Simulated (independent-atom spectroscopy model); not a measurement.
Simulated ion backscattering from a thin film (Rutherford cross sections with L'Ecuyer screening, mean atomic weights, no energy loss or resonances); ideal resolution, and atoms about as light as the ion give no peak. Conditions: 2.3 MeV ⁴He ions, scattering angle 160°.

Q: Which composition gives this spectrum?

```tsv
energy (keV)	relative intensity
508	0.96
1413	25.3
2077	100.0
```

In this model the signal per atom, relative to the largest, is 0.00482 for the peak at 508, 0.0633 for the peak at 1413, 1.00 for the peak at 2077.

A. Eu₂B₂S₅
B. Eu₂B₃S₄
C. Eu₂B₄S₃
D. EuB₂S₄

A: D. Assignments: 508 B, 1413 S, 2077 Eu. Intensity over signal per atom gives B 0.96/0.00482 ≈ 200, S 25.3/0.0633 ≈ 400, Eu 100.0/1.00 ≈ 100, in the ratio 2 : 4 : 1.
